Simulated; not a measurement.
Level of theory: DFT PBE, scalar-relativistic, plane waves, PAW. All cells share a 420 eV cutoff and Γ-centred k meshes spaced at most about 0.3 Å⁻¹ (about 0.25 or finer for metals, 2π included). No spin polarisation.

These are static total energies at zero pressure.

**Question.** Which of these relaxed structures of Au2S3 is the lowest in energy?
A.

```
CELL_PARAMETERS angstrom
5.06188 0.00000 0.00000
-2.53094 4.38372 0.00000
0.00000 0.00000 5.48179
ATOMIC_POSITIONS crystal
S 0.50000 0.00000 0.50000
S 0.00000 0.50000 0.50000
S 0.50000 0.50000 0.50000
Au 0.00000 0.00000 0.75752
Au 0.00000 0.00000 0.24248
```

B.

```
CELL_PARAMETERS angstrom
3.74299 0.00000 0.00000
-1.87150 3.24153 0.00000
0.00000 0.00000 8.45211
ATOMIC_POSITIONS crystal
S 0.66667 0.33333 0.32254
S 0.33333 0.66667 0.67746
S 0.00000 0.00000 0.00000
Au 0.66667 0.33333 0.81566
Au 0.33333 0.66667 0.18434
```

C.

```
CELL_PARAMETERS angstrom
1.87104 1.08024 7.55711
-1.87104 1.08024 7.55711
0.00000 -2.16049 7.55711
ATOMIC_POSITIONS crystal
S 0.00000 0.00000 0.00000
S 0.20933 0.20933 0.20933
S 0.79067 0.79067 0.79067
Au 0.40210 0.40210 0.40210
Au 0.59790 0.59790 0.59790
```

D.

```
CELL_PARAMETERS angstrom
5.99735 0.00000 0.00000
0.00000 5.99735 0.00000
0.00000 0.00000 5.99735
ATOMIC_POSITIONS crystal
S 0.00000 0.50000 0.50000
S 0.00000 0.50000 0.00000
S 0.50000 0.00000 0.50000
S 0.00000 0.00000 0.50000
S 0.50000 0.00000 0.00000
S 0.50000 0.50000 0.00000
Au 0.25000 0.25000 0.25000
Au 0.25000 0.75000 0.75000
Au 0.75000 0.75000 0.25000
Au 0.75000 0.25000 0.75000
```

E.

```
CELL_PARAMETERS angstrom
0.00000 5.92974 3.05740
3.66709 0.00000 3.05740
3.66709 5.92974 0.00000
ATOMIC_POSITIONS crystal
S 0.65512 0.65512 0.34488
S 0.55501 0.29138 0.70862
S 0.29138 0.55501 0.44499
Au 0.96979 0.96979 0.53021
Au 0.46979 0.46979 0.03021
```

**Answer.** E. The next of these, C, lies 205 meV/atom higher. Forms: E Fmm2; C tetradymite type, R-3m; B P-3m1; D Pn-3m; A P6/mmm. Counting S atoms around Au (those within 1.25 times the shortest such distance or 1.15 times the sum of covalent radii; the shortest distance is added where it exceeds 1.18 times the sum of covalent radii): E has Au 2; C has Au 6; B has Au 6; D has Au 6; A has Au 6 from 2.9 Å. E holds S–S units of three or more atoms (shortest 2.11 Å) (bonds between like non-metal atoms; other contacts aren't counted). All come from invented guesses.

For metals, differences of a few meV/atom aren't resolved. Weakly bound directions are ill-defined at this level, which has no dispersion term (R-3m, P-3m1), and this can change margins and order among such cells. Spin–orbit coupling, which can matter for Au, is left out. Cells relaxed within their symmetry can be saddle points. Some candidate types were left out of the draw beforehand, so a known form may be missing.
